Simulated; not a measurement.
Rb₂AgRhF₆ in space group Fm-3m (No. 225; Rb on 8c, Ag on 4b, Rh on 4a, F on 24e) at seven volumes, r²SCAN (plane waves, PAW), atoms relaxed at each in a fixed cubic cell. One row is withheld.

```csv
V (Å³/atom),P (GPa),gap on the k-mesh (eV)
14.861,7.12,2.15
15.351,4.26,2.11
15.841,1.91,2.06
16.331,0.00,2.02
16.821,-1.54,1.98
17.311,?,?
17.801,-3.78,1.90
```

### Question
Fit the shown pressures and predict the withheld one.

### Answer
Third-order Birch–Murnaghan: P = (3/2)B₀(x^(7/2) − x^(5/2))[1 + (3/4)(B′ − 4)(x − 1)] with x = (V₀/V)^(2/3). Least squares on the six rows gives V₀ = 16.333 Å³/atom, B₀ = 56.95 GPa, B′ = 5.99. At V = 17.311, x = 0.9620 and P = -2.78 GPa. The run itself gave -2.76 GPa.

### Question
Do the same for the gap.

### Answer
A parabola in y = ln(V/V₀) gives E_g = 2.02 + (-1.4)y + (0)y² eV; at y = 0.0582 that is 1.94 eV. The run gave 1.95 eV.

The workflow started from a Materials Project entry (that database holds measured and hypothetical structures alike); the Crystallography Open Database copy checked does not list it. Whether it is the stable phase at ambient conditions was not checked. The r²SCAN relaxation kept the symmetry of its start; its stability against distortions is not shown here. The run is not spin-polarised. Spin–orbit coupling is left out wherever it is not named.

Potentials: the later of the program's two PAW sets.
